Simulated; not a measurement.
A starting guess for Ta2GeN:

```xyz
8
Lattice="2.9471 0.0000 0.0000 -1.4735 2.5523 0.0000 0.0000 0.0000 13.2104" Properties=species:S:1:pos:R:3 pbc="T T T"
Ge     0.0000     1.7015     9.9078
Ge     1.4735     0.8508     3.3026
Ta     0.0000     1.7015     1.1361
Ta     1.4735     0.8508     7.7413
Ta     1.4735     0.8508    12.0743
Ta     0.0000     1.7015     5.4691
N      0.0000     0.0000     0.0000
N      0.0000     0.0000     6.6052
```

Task: What pressure and largest force component does the unnamed program at the r²SCAN level (PAW) find here?

Result: 40.8 GPa and 3.88 eV/Å.

Task: Cell and atoms are relaxed under the start's symmetry. What changes?

Result: The volume grows by 12.1 % and the energy changes by -321 meV/atom; space group P6_3/mmc. Structure at the end of this first relaxation, on a coarse k-mesh:
```xyz
8
Lattice="3.2807 0.0000 0.0000 -1.6404 2.8412 0.0000 0.0000 0.0000 11.9548" Properties=species:S:1:pos:R:3 pbc="T T T"
Ge     0.0000     1.8941     8.9661
Ge     1.6404     0.9471     2.9887
Ta     0.0000     1.8941     1.1041
Ta     1.6404     0.9471     7.0815
Ta     1.6404     0.9471    10.8507
Ta     0.0000     1.8941     4.8733
N      0.0000     0.0000     0.0000
N      0.0000     0.0000     5.9774
```

The start of the workflow was typed in or built on a structure type; neither database checked (COD, Materials Project) lists it. Whether it is the stable phase at ambient conditions was not checked. Symmetry was held in the r²SCAN relaxation; its stability against distortions is not shown here. The run is not spin-polarised. Scalar-relativistic: spin–orbit coupling is off unless named, which matters more the heavier the elements.

Potentials: the earlier of the program's two PAW sets. The files were generated under PBE; for other functionals the program regenerates the frozen cores, and for LDA and PBEsol the local potential too.
